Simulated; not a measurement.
The runs began from a structure in Materials Project; this end point is another cell, not compared with measured phases.

The end point of a relaxation of MoPt. Space group Pmmn (No. 59). Computed with PBEsol (plane waves to 420 eV, PAW, scalar-relativistic).

```cif
data_Mo2Pt2
_chemical_formula_sum 'Mo2 Pt2'
_space_group_name_H-M_alt 'Pmmn :1'
_space_group_IT_number 59
_space_group_name_Hall 'P 2 2ab -1ab'
_cell_length_a 2.71857
_cell_length_b 4.50061
_cell_length_c 4.91241
_cell_angle_alpha 90.000
_cell_angle_beta 90.000
_cell_angle_gamma 90.000
loop_
_space_group_symop_operation_xyz
  'x, y, z'
  '-x, -y, z'
  'x+1/2, -y+1/2, -z'
  '-x+1/2, y+1/2, -z'
  '-x+1/2, -y+1/2, -z'
  'x+1/2, y+1/2, -z'
  '-x, y, z'
  'x, -y, z'
loop_
_atom_site_label
_atom_site_type_symbol
_atom_site_symmetry_multiplicity
_atom_site_Wyckoff_symbol
_atom_site_fract_x
_atom_site_fract_y
_atom_site_fract_z
_atom_site_occupancy
Mo1 Mo 2 a 0.00000 0.00000 0.59905 1
Pt1 Pt 2 b 0.50000 0.00000 0.09555 1
```

```json
{
 "volume_per_atom": "15.03 Å³",
 "band_gap": "no gap (metallic)",
 "Density of states at the Fermi level": "about 0.93 states/eV/atom (0.05 eV Fermi–Dirac broadening, 17×10×10 k-mesh)",
 "shortest_distances": "Mo–Pt 2.70 Å; Mo–Mo 2.72 Å; Pt–Pt 2.72 Å",
 "k-mesh": "17×10×10"
}
```

Band energies at high-symmetry points (eV from the Fermi level; labels of this space group; no spin-orbit coupling), from −5 eV up to 2.4 eV:

| point | energies |
|---|---|
| Γ | -4.03 -3.96 -3.53 -3.05 -2.93 -2.67 -2.60 -1.95 -1.02 -1.01 -0.70 0.36 0.39 1.73 2.33 |
| X | -4.65 -4.65 -4.10 -4.10 -2.88 -2.88 -2.77 -2.77 -2.74 -2.74 0.33 0.33 1.43 1.43 2.04 2.04 |
| S | -4.20 -4.20 -3.85 -3.85 -3.79 -3.79 -3.13 -3.13 -1.46 -1.46 -0.91 -0.91 0.82 0.82 |
| Y | -3.42 -3.42 -3.30 -3.30 -2.67 -2.67 -1.75 -1.75 -0.04 -0.04 0.70 0.70 1.50 1.50 |
| Z | -4.74 -4.73 -4.67 -4.23 -4.00 -3.88 -3.42 -2.91 -2.30 -2.25 -1.90 -1.21 -1.05 -0.73 0.23 0.54 1.32 1.52 |
| U | -3.19 -3.19 -3.11 -3.11 -2.18 -2.18 -0.88 -0.88 0.70 0.70 2.34 2.34 |
| R | -4.85 -4.85 -1.65 -1.65 -1.58 -1.58 0.20 0.20 0.47 0.47 0.95 0.95 |
| T | -4.01 -4.01 -3.21 -3.21 -2.92 -2.92 -2.19 -2.19 -1.63 -1.63 0.61 0.61 0.81 0.81 |

No spin polarisation in the result.

The run could not lose the symmetry of its start.

It was reached from a disturbed copy of a Pmma (No. 51) cell (AFLOW prototype AB_oP4_51_e_f (B19, as in CdAu)), against which it lies +0.19 eV/atom.
